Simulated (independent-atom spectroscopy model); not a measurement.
**Electron backscattering and penetration of LiV₂CrO₆**

Material: LiV₂CrO₆, density 4.217 g/cm³ (from a DFT-relaxed cell). Simulated by single-scattering Monte Carlo in a thick homogeneous target (6000 tracks per energy, so values carry statistical noise): Dirac partial-wave elastic cross sections of free atoms and continuous slowing down by the Joy-Luo formula, without straggling or secondary electrons. Tracks are followed down to 3 % of the beam energy or 100 eV, whichever is larger.

Beam tilt 0° from the normal.

| beam (keV) | backscatter coefficient | mean exit energy / beam energy | depth holding 99 % of tracks (nm) | median deposition depth (nm) | radius holding 90 % of exits (nm) |
| --- | --- | --- | --- | --- | --- |
| 15 | 0.18 | 0.61 | 1300 | 460 | 780 |
| 20 | 0.18 | 0.63 | 2100 | 760 | 1200 |
| 50 | 0.18 | 0.63 | 10000 | 3700 | 6300 |

Run: 2.0 s of CPU time on 1 thread of Intel(R) Xeon(R) Processor @ 2.60GHz (shared host), peak memory 0.87 GiB.
